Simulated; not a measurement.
Input file for the program:

Input:
```yaml
crystal:
  lattice:
    - [2.9152048618, 0.0, 0.0]
    - [-1.4576024309, 2.5246414676, 0.0]
    - [0.0, 0.0, 5.416318379]
  atoms:
    - { symbol: Cd, position: [0.3333333333, 0.6666666667, 0.75] }
    - { symbol: Cd, position: [0.6666666667, 0.3333333333, 0.25] }
kpoints:
  mp_grid: { grid: [16, 16, 8] }
basis: { xc_grid: 2 }
hamiltonian:
  xc: lda
  pseudopotentials: { kind: paw }
scf:
  occupations: { method: gaussian, width: 0.1 }
relax:
  f_tol: 0.01
  max_steps: 60
  cell: { stress_tol: 0.015 }
output: { eigenvalues: true }
```

Output (shortened):

```
Pseudopotential: Cd, paw, valence charge 20
Functional definition: SPW92
Crystal: 2 atoms, lattice volume = 39.863 Å³
Basis set: ecut = 420 eV, 775 PW (Γ), exchange–correlation on 40×40×80 points (8 copies of the dense FFT grid, shifted against one another)
Bands: 24, of which v1, the nominal top of the filled ones, is band 20 counted from 1 (19 counted from 0)
Symmetry: 24 space group operations
Space group: P63/mmc (ITA 194), of the structure as read, at distance tolerance 3.4e-5 Å
k-points: 150 of 2048
SCF iter   1: F=—  HF=-16235.791153 eV  |F-HF|=—  |Δ(HF+E_count)|=         —  Δρ=1.03e-2  dr2=2.98e-2  ethr=1.77e-3  ⟨swp⟩=5.4  Hψ=13716  notcnv=0
preconditioner: auto → Kerker (q_TF=auto, 2.730 Å⁻¹)
SCF iter   2: F=—  HF=-16235.782110 eV  |F-HF|=—  |Δ(HF+E_count)|=   9.04e-3  Δρ=3.30e-3  dr2=2.76e-3  ethr=7.44e-5  ⟨swp⟩=2.7  Hψ=7599  notcnv=0
SCF iter   3: F=—  HF=-16235.781287 eV  |F-HF|=—  |Δ(HF+E_count)|=   8.23e-4  Δρ=1.05e-3  dr2=1.63e-4  ethr=6.89e-6  ⟨swp⟩=2.0  Hψ=5077  notcnv=0  defer=1
SCF iter   4: F=—  HF=-16235.781269 eV  |F-HF|=—  |Δ(HF+E_count)|=   1.84e-5  Δρ=1.03e-4  dr2=4.53e-6  ethr=4.07e-7  ⟨swp⟩=2.4  Hψ=6126  notcnv=0  defer=1
SCF iter   5: F=—  HF=-16235.781272 eV  |F-HF|=—  |Δ(HF+E_count)|=   3.22e-6  Δρ=2.30e-5  dr2=2.82e-7  ethr=1.13e-8  ⟨swp⟩=2.3  Hψ=4844  notcnv=0  defer=1
SCF iter   6: F=-16235.781272 eV  HF=-16235.781272 eV  |F-HF|=7.58e-9  |Δ(HF+E_count)|=   6.95e-8  Δρ=6.41e-6  dr2=1.06e-8  ethr=2.50e-10  ⟨swp⟩=4.6  Hψ=11837  notcnv=0
SCF 1 converged in 6 iterations: F = -16235.781272 eV  dr2 = 1.06e-8
relax step   1: F+E_penalty+E_count = -16235.78127196 eV  Δ(F+E_penalty+E_count) = +0.000e0 eV  max|allowed force component| = 1.527e-16 eV/Å  Δτ_max = 0.0000 Å  P = +0.062 GPa  Ω = 39.863 Å³  (6 SCF iters, dr2 threshold 1.00e-7 eV, accepted)
Crystal: 2 atoms, lattice volume = 39.856 Å³
iter 1 solved again at ethr=1.06e-7 eV; its pass at ethr=3.10e-3 eV (dr2=4.22e-5 eV) is discarded
SCF iter   1: F=—  HF=-16235.781595 eV  |F-HF|=—  |Δ(HF+E_count)|=         —  Δρ=2.37e-4  dr2=2.89e-5  ethr=1.06e-7  ⟨swp⟩=2.2  Hψ=17303  notcnv=0
preconditioner: auto → Kerker (q_TF=auto, 2.730 Å⁻¹)
SCF iter   2: F=—  HF=-16235.781591 eV  |F-HF|=—  |Δ(HF+E_count)|=   4.50e-6  Δρ=1.64e-4  dr2=1.46e-5  ethr=7.22e-8  ⟨swp⟩=1.0  Hψ=3600  notcnv=0
SCF iter   3: F=—  HF=-16235.781586 eV  |F-HF|=—  |Δ(HF+E_count)|=   4.61e-6  Δρ=3.46e-5  dr2=5.43e-7  ethr=3.66e-8  ⟨swp⟩=1.7  Hψ=3781  notcnv=0
SCF iter   4: F=-16235.781586 eV  HF=-16235.781586 eV  |F-HF|=1.09e-8  |Δ(HF+E_count)|=   2.29e-7  Δρ=8.09e-6  dr2=2.02e-8  ethr=5.00e-10  ⟨swp⟩=5.1  Hψ=12803  notcnv=0
SCF 2 converged in 4 iterations: F = -16235.781586 eV  dr2 = 2.02e-8
relax step   2: F+E_penalty+E_count = -16235.78158594 eV  Δ(F+E_penalty+E_count) = -3.140e-4 eV  max|allowed force component| = 1.203e-16 eV/Å  Δτ_max = 0.0000 Å  P = -0.048 GPa  Ω = 39.856 Å³  energy of the carried Pulay correction = -2.685e-6 eV  (4 SCF …
Crystal: 2 atoms, lattice volume = 39.793 Å³
iter 1 solved again at ethr=7.14e-9 eV; its pass at ethr=3.10e-3 eV (dr2=2.85e-6 eV) is discarded
SCF iter   1: F=—  HF=-16235.781606 eV  |F-HF|=—  |Δ(HF+E_count)|=         —  Δρ=9.96e-5  dr2=5.18e-6  ethr=7.14e-9  ⟨swp⟩=2.6  Hψ=17332  notcnv=0
preconditioner: auto → Kerker (q_TF=auto, 2.731 Å⁻¹)
SCF iter   2: F=—  HF=-16235.781604 eV  |F-HF|=—  |Δ(HF+E_count)|=   1.30e-6  Δρ=5.16e-5  dr2=1.54e-6  ethr=7.14e-9  ⟨swp⟩=2.1  Hψ=5125  notcnv=0
SCF iter   3: F=—  HF=-16235.781604 eV  |F-HF|=—  |Δ(HF+E_count)|=   5.31e-7  Δρ=1.82e-5  dr2=1.94e-7  ethr=3.85e-9  ⟨swp⟩=2.2  Hψ=5162  notcnv=0
SCF iter   4: F=-16235.781604 eV  HF=-16235.781604 eV  |F-HF|=4.23e-9  |Δ(HF+E_count)|=   5.87e-8  Δρ=4.79e-6  dr2=8.16e-9  ethr=5.12e-11  ⟨swp⟩=2.5  Hψ=12816  notcnv=0
SCF 3 converged in 4 iterations: F = -16235.781604 eV  dr2 = 8.16e-9
relax step   3: F+E_penalty+E_count = -16235.78160371 eV  Δ(F+E_penalty+E_count) = -1.778e-5 eV  max|allowed force component| = 1.527e-16 eV/Å  Δτ_max = 0.0000 Å  P = +0.045 GPa  Ω = 39.793 Å³  energy of the carried Pulay correction = +7.957e-6 eV  (4 SCF …
Crystal: 2 atoms, lattice volume = 39.820 Å³
iter 1 solved again at ethr=7.15e-10 eV; its pass at ethr=3.10e-3 eV (dr2=2.86e-7 eV) is discarded
SCF iter   1: F=—  HF=-16235.781603 eV  |F-HF|=—  |Δ(HF+E_count)|=         —  Δρ=4.39e-5  dr2=8.53e-7  ethr=7.15e-10  ⟨swp⟩=2.8  Hψ=17373  notcnv=0
preconditioner: auto → Kerker (q_TF=auto, 2.730 Å⁻¹)
SCF iter   2: F=—  HF=-16235.781603 eV  |F-HF|=—  |Δ(HF+E_count)|=   2.39e-7  Δρ=1.87e-5  dr2=1.74e-7  ethr=7.15e-10  ⟨swp⟩=2.1  Hψ=5561  notcnv=0
SCF iter   3: F=—  HF=-16235.781603 eV  |F-HF|=—  |Δ(HF+E_count)|=   6.34e-8  Δρ=6.64e-6  dr2=1.77e-8  ethr=4.34e-10  ⟨swp⟩=2.3  Hψ=4761  notcnv=0
SCF iter   4: F=-16235.781603 eV  HF=-16235.781603 eV  |F-HF|=1.93e-10  |Δ(HF+E_count)|=   4.45e-9  Δρ=1.70e-6  dr2=7.02e-10  ethr=1.35e-11  ⟨swp⟩=3.8  Hψ=11278  notcnv=0
SCF 4 converged in 4 iterations: F = -16235.781603 eV  dr2 = 7.02e-10
relax step   4: F+E_penalty+E_count = -16235.78160275 eV  Δ(F+E_penalty+E_count) = +9.635e-7 eV  max|allowed force component| = 2.024e-16 eV/Å  Δτ_max = 0.0000 Å  P = -0.001 GPa  Ω = 39.820 Å³  energy of the carried Pulay correction = +3.207e-6 eV  (4 SCF …
Crystal: 2 atoms, lattice volume = 39.820 Å³
iter 1 solved again at ethr=5.62e-10 eV; its pass at ethr=3.10e-3 eV (dr2=2.25e-7 eV) is discarded
SCF iter   1: F=—  HF=-16235.781598 eV  |F-HF|=—  |Δ(HF+E_count)|=         —  Δρ=7.42e-6  dr2=3.80e-9  ethr=5.62e-10  ⟨swp⟩=4.1  Hψ=24618  notcnv=0
preconditioner: auto → Kerker (q_TF=auto, 2.730 Å⁻¹)
SCF iter   2: F=—  HF=-16235.781598 eV  |F-HF|=—  |Δ(HF+E_count)|=  3.06e-10  Δρ=4.00e-6  dr2=1.22e-9  ethr=9.51e-12  ⟨swp⟩=1.1  Hψ=3638  notcnv=0
SCF iter   3: F=—  HF=-16235.781598 eV  |F-HF|=—  |Δ(HF+E_count)|=  3.15e-10  Δρ=2.67e-7  dr2=3.12e-11  ethr=3.05e-12  ⟨swp⟩=2.4  Hψ=6671  notcnv=0
SCF iter   4: F=—  HF=-16235.781598 eV  |F-HF|=—  |Δ(HF+E_count)|=  5.46e-12  Δρ=1.24e-7  dr2=6.89e-12  ethr=1.00e-12  ⟨swp⟩=1.0  Hψ=3600  notcnv=0
SCF iter   5: F=-16235.781598 eV  HF=-16235.781598 eV  |F-HF|=0.00e0  |Δ(HF+E_count)|=  3.64e-12  Δρ=3.03e-8  dr2=2.31e-13  ethr=1.00e-12  ⟨swp⟩=4.2  Hψ=12089  notcnv=0
SCF 5 converged in 5 iterations: F = -16235.781598 eV  dr2 = 2.31e-13
relax step   5: F+E_penalty+E_count = -16235.78159822 eV  Δ(F+E_penalty+E_count) = +4.529e-6 eV  max|allowed force component| = 2.024e-16 eV/Å  Δτ_max = 0.0000 Å  P = -0.001 GPa  Ω = 39.820 Å³  stress off target by 1.52e-3 GPa  SCF on the basis re-selected at …
basis re-selected at this cell: Δ(F+E_penalty+E_count) = +4.529e-6 eV, ΔP = +0.000 GPa vs the last step
the relaxation is at rest under the 24 symmetry operations that the run kept from its start: a minimum is not shown …
SCF converged after 5 iterations
Stability not checked: this state was not tested for a lower state beside it, because too few of the mixer's solves of this state at the end of the SCF gave a …
Free energy (F): -16235.781598 eV
Harris-Foulkes:  -16235.781598 eV  (|F-HF|=0.00e0)
Internal energy: -16235.780272 eV  (E = F + TS)
E sigma→0 (E₀):  -16235.780935 eV
Entropy (-TS):   -0.001327 eV (-0.663 meV/atom)
Fermi energy:    15.958985 eV
--- Per-component energies (eV) ---
  E_band       = -743.846084
  E_kinetic    = 1011.708054
  E_local      = -5608.134723  (includes V_loc(G=0)·N_el)
  E_nonlocal   = 78.597572
  E_hartree    = 2648.675033
  E_xc         = -353.058752
  E_vxc        = -445.417346  (∫ρ·V_xc dr)
  E_paw        = -7891.738158  (= ΣΔE_a)
  E_vpaw       = -1077.949749  (= ΣTr[D̂ρ^β])
  E_aug_tail   = 0.000020  (compensation charges beyond the density's cutoff)
  E_ewald      = -6123.362454
  E_core_change = 1.533138  (= ΣΔE_core)
  E_smearing   = -0.001327  (= −TS)
  E_closure    =  0.000000  (closes the sum)
  Σ components = -16235.781598   (vs F -16235.781598, Δ=0.00e0)
  [band-id]    e_kinetic+e_local+e_nonlocal+2·e_hartree+e_vxc+e_vpaw+e_augmentation_tail = -743.846106   (vs E_band -743.846084, Δ=-2.25e-5)
--- Forces (eV/Å), atoms counted from 1 ---
  atom   1  Cd     0.00000000     0.00000000     0.00000000
  atom   2  Cd     0.00000000     0.00000000     0.00000000
  max |Σ_I F_I| component: 5.55e-17 eV/Å
--- Stress (GPa, compression-positive) ---
       -0.001516       0.000000       0.000000
        0.000000      -0.001516       0.000000
        0.000000       0.000000       0.001050
  P = ⅓ Tr σ = -0.0007 GPa (-0.007 kbar)
--- Band table (eV; the first three rows and the last of 150) ---
  k-point 0: bands = ["-87.0953", "-87.0932", "-48.2377", "-48.2058", "-48.1902", "-48.1902", "-48.1866", "-48.1866", "5.7130", "6.0318", "6.4523", "6.4946", "6.4946", "6.5642", "6.5642", "7.0765", "7.0765", "7.4158", "7.4158", "12.5602", "13.1227", …
  k-point 1: bands = ["-87.0952", "-87.0933", "-48.2365", "-48.2070", "-48.1900", "-48.1900", "-48.1867", "-48.1867", "5.7261", "6.0268", "6.4927", "6.4927", "6.5475", "6.5581", "6.5581", "7.0942", "7.0942", "7.4065", "7.4065", "11.3554", "14.4903", …
  k-point 2: bands = ["-87.0950", "-87.0935", "-48.2330", "-48.2104", "-48.1897", "-48.1897", "-48.1871", "-48.1871", "5.7633", "6.0001", "6.4899", "6.4899", "6.5421", "6.5421", "6.8465", "7.1416", "7.1416", "7.3786", "7.3786", "10.0810", "16.2512", …
  k-point 149: bands = ["-87.0879", "-87.0879", "-48.2416", "-48.2416", "-48.2332", "-48.2332", "-48.2111", "-48.2111", "6.2241", "6.2241", "6.4584", "6.4584", "6.6804", "6.6804", "6.9031", "6.9031", "7.4152", "7.4152", "16.1862", "16.1862", "17.7940", …
--- Relaxed structure (4 steps of the walk, 4 accepted, 1 SCFs on fresh bases) ---
  F+E_penalty+E_count = -16235.78159822 eV   max|allowed force component| = 2.024e-16 eV/Å   (the final SCF, on the basis selected at the relaxed cell)
  cell:  # Å, volume = 39.8200 Å³
    - [2.9209567523395013, 0.0, 0.0]
    - [-1.4604783761697506, 2.5296227508816997, -1.4209640496369618e-19]
    - [0.0, -3.0485095791967728e-19, 5.389156507446672]
  atoms:
    - { symbol: Cd, position: [0.3333333333333333, 0.6666666666666666, 0.7500000000000001] }
    - { symbol: Cd, position: [0.6666666666666666, 0.3333333333333333, 0.25] }
```

Cost: about 21 core-seconds (a rough figure) on shared cores.

Space group P6_3/mmc (hcp (Mg type)). Symmetry was held in the LDA relaxation. Scalar-relativistic: spin–orbit coupling is off unless named, which matters more the heavier the elements.

Potentials: the later of the program's two PAW sets.

The program is a plane-wave DFT code.
